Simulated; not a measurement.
Consider the following.

TiS$_{2}$:
```
TiS2
1.0
    3.41480     0.00000     0.00000
   -1.70740     2.95731     0.00000
    0.00000     0.00000     5.78908
Ti S
1 2
Direct
  0.00000   0.00000   0.00000
  0.33333   0.66667   0.24213
  0.66667   0.33333   0.75787
```

This is the r²SCAN+D4-relaxed structure. x, y and z are the axes in which the lattice vectors are written.

All from r²SCAN+D4 in a plane-wave PAW code, unless another level is named. Predict the band gap.

0.17 eV (indirect).

And the formation energy from the elements (no fitted shifts)?

-1.52 eV/atom.

And the hole effective mass, band 2 of 2 at the edge?

0.11 along x, 3.3 along z (mₑ).

Predict the valence-band maximum.

at Γ.

Predict the weight of the valence-edge state by species (Voronoi cells).

S 93 %, Ti 7 %.

Space group P-3m1 (CdI2 type). The cell was relaxed with r²SCAN+D4 under the symmetry of its start; phonons on a q-mesh show no instability. No spin polarisation was allowed. The references are the lowest solids computed at this level, not always the standard phases.

Potentials: the later of the program's two PAW sets.
